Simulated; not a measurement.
# What a change of settings does to a run on Mg

The geometry is COD entry 9012001, unchecked; take it as a test cell. The listed cell was then made from it by scaling, straining or moving an atom.

First run: DFT, LDA, all-electron LAPW, scalar-relativistic.

Command: `dft run input.yaml --threads 1 --pin off --max-ram 2048MiB --backend cpu --events-out ev --progress --plain --runs-dir out` The run took 6.7 s on 1 thread of Intel(R) Xeon(R) Platinum 8559C (Emerald Rapids), on a shared host.

```yaml
crystal:
  lattice:
    - [3.1768806118, 0.0, 0.0]
    - [-1.5884403059, 2.7512593146, 0.0]
    - [0.0, 0.0, 5.1576671086]
  atoms:
    - { symbol: Mg, position: [0.3333333333, 0.6666666667, 0.25] }
    - { symbol: Mg, position: [0.6666666667, 0.3333333333, 0.75] }
kpoints:
  mp_grid: { grid: [12, 12, 7] }
scf:
  occupations: { method: fermi_dirac, width: 0.05 }
hamiltonian:
  xc: lda
  pseudopotentials: { kind: all_electron, lapw: { basis_error: 0.001 } }
output:
  forces: true
  stress: true
relax:
  f_tol: 0.005
  max_steps: 80
  cell: {}
```

Result: converged; relaxed volume 21.590 Å³/atom; 15 SCF iterations in all.

The input is then changed:

```diff
@@ -8,9 +8,9 @@
     - { symbol: Mg, position: [0.6666666667, 0.3333333333, 0.75] }
 kpoints:
-  mp_grid: { grid: [12, 12, 7] }
+  mp_grid: { grid: [6, 6, 4] }
 scf:
   occupations: { method: fermi_dirac, width: 0.05 }
 hamiltonian:
-  xc: lda
+  xc: pbesol
   pseudopotentials: { kind: all_electron, lapw: { basis_error: 0.001 } }
 output:
```

Task: What does the second run give?

Result: It converged; relaxed volume 22.520 Å³/atom; 13 SCF iterations in all.
